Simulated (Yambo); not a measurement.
Yambo run on Si (space group P6_3/mmc, No. 194). The wavefunctions are PBE (pw.x of Quantum ESPRESSO, ONCV potentials, without SOC) ones on a 6×6×2 mesh (8 occupied bands); a = 3.831 Å, b = 3.831 Å, c = 6.333 Å, α = 90.00°, β = 90.00°, γ = 120.00°.

Yambo input:

```
rim_cut
gw0
dyson
el_el_corr
HF_and_locXC
cohsex
em1s
RandQpts= 1000000
RandGvec= 1 Ry
EXXRLvcs= 36 Ry
VXCRLvcs= 144 Ry
Chimod= "HARTREE"
% BndsRnXs
 1 | 176 |
%
NGsBlkXs= 10 Ry
% LongDrXs
 1.0 | 1.0 | 1.0 |
%
ExtendOut
% QPkrange
 1 | 1 | 8 | 9 |
 7 | 7 | 9 | 9 |
%
```

k points by index: 1 = Γ, 7 = M.

Table of the .qp output:

```
#    K-point    Band    Eo [eV]    E [eV]    E-Eo [eV]    Vxc [eV]    Vnlxc [eV]    Sc|Eo [eV]    Re(Z)    Im(Z)
#
    1    8    0.000000    -2.908703    -2.908703    -11.42878    -12.79275    -1.544733    1.000000    0.000000
    1    9    1.022259    -0.912572    -1.934831    -10.06596    -6.150782    -5.850006    1.000000    0.000000
    7    9    0.417053    -1.413250    -1.830304    -9.055112    -5.402708    -5.482708    1.000000    0.000000
```
(The two width columns are left out.) Convergence of these settings isn't established.

Geometry of the Materials Project entry, not relaxed at this level.

This is not the ordinary phase of the substance; no match was found in the copy of COD used, and its stability was not checked.
